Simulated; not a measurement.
CuI:
```xyz
6
Lattice="4.1615 0.0000 0.0000 -2.0807 3.6039 0.0000 0.0000 0.0000 9.5133" Properties=species:S:1:pos:R:3 pbc="T T T"
Cu     2.0801     0.0000     3.1711
Cu    -1.0401     1.8014     6.3422
Cu     1.0407     1.8025     0.0000
I      2.0806     0.0000     7.9277
I     -1.0403     1.8019     1.5855
I      1.0404     1.8021     4.7566
```

Tensor components refer to the Cartesian frame of this cell.

### Question
Give the high-frequency dielectric tensor and the Born effective charge tensors of the independent atoms from DFPT, the unnamed program at the PBEsol level (PAW).

### Answer

ε∞:
```
8.09  0.00  0.00
0.00  8.09  0.00
0.00  0.00  9.44
```
Z* of atom 1 (Cu), rows: field, columns: displacement, in e:
```
0.78  0.00  0.00
0.00  1.24  0.00
0.00  0.00  1.28
```
Z* of atom 4 (I), rows: field, columns: displacement, in e:
```
-0.69   0.00   0.00
 0.00  -1.34   0.00
 0.00   0.00  -1.28
```

Space group P6_422. The start of the workflow was typed in or built on a structure type; neither database checked (COD, Materials Project) lists it. It is not the phase usual at ambient conditions (space group No. 216). Symmetry was held in the PBEsol relaxation; whether a distortion lowers the energy is not shown. The workflow began spin-polarised and lost its moments. Spin–orbit coupling is left out wherever it is not named.

Potentials: the earlier of the program's two PAW sets. The files were generated under PBE; for other functionals the program regenerates the frozen cores, and for LDA and PBEsol the local potential too.
